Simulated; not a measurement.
# TiCl2: which magnetic state is lowest?

Method: DFT PBE+U, scalar-relativistic, plane waves, PAW.

```
Ti Cl
1.0
     0.00000    3.22241    3.22241
     3.22241    0.00000    3.22241
     3.22241    3.22241    0.00000
Ti Cl
1 2
Direct
  0.00000 0.00000 0.00000
  0.25000 0.25000 0.25000
  0.75000 0.75000 0.75000
```

```
plane-wave cutoff                                : 420 eV
Γ-centred k-mesh                                 : 6×6×6
occupation rule                                  : Gaussian smearing, 0.02 eV
U_eff on Löwdin-orthogonalised atomic d orbitals : Ti 4 eV
list of starting moments (μB, in atom order)     : 1 0 0
check for lower electronic states after the SCF  : on
```

Each order was relaxed in cell and atoms. A propagation vector, in units of the reciprocal vectors, doubles the cell, which takes an equally dense mesh. Site moments are spin moments in atom-centred spheres that scale with the neighbour distance. The states are those that the runs reached from these starts; a lower one can exist.

**Question.** Starts tried: no spin; ferromagnetic; antiferromagnetic, doubled cell, propagation vector (0, 0, 1/2). Which state comes out lowest, and what are the moments?

**Answer.** The lowest state is ferromagnetic, reached from the start “ferromagnetic”, with site moments (μB) Ti +1.70. 

```csv
start,ends,energy above lowest (meV/atom),site moments (μB),gap on mesh (eV),volume (Å³/atom)
no spin,non-magnetic,961,none over 0.05,metal,21.09
ferromagnetic,ferromagnetic,0.00,Ti +1.70,4.14,22.31
"antiferromagnetic, doubled cell, propagation vector (0, 0, 1/2)",antiferromagnetic,2.30,"Ti +1.69, Ti -1.69",4.41,22.33
```

Cost: 3 runs of about 1.7 core-minutes in all, on AMD EPYC (Zen 3) (shared hosts).